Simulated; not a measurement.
A scan (energy against volume; even scaling of the relaxed cell, symmetry kept) gave these values. Computed with r2SCAN (plane waves to 500 eV, PAW, scalar-relativistic).

The bulk modulus B₀ (third-order Birch-Murnaghan fit) is 199 GPa. The pressure derivative B₀′ (fit) is 4.4. The equilibrium volume of the fit is 12.31 Å³/atom.

Task: Of these crystals, all scanned alike, which one is it?
(A) NaNbO₃ (cubic perovskite)
(B) KBr (rock salt)
(C) InP (zinc blende)
(D) Mo₃Si (A15, Cr3Si type)

Result: A, NaNbO₃ (cubic perovskite). The others have, for the bulk modulus: Mo3Si 264 GPa, KBr 15.9 GPa, InP 68.0 GPa

All were relaxed with their symmetry unable to fall. Mo3Si is run without spin polarisation. NaNbO3 is run without spin polarisation. This is a high-temperature form of NaNbO3.

(A scan under strain: stresses follow from slopes of the energy per volume, elastic moduli from its curvatures.)
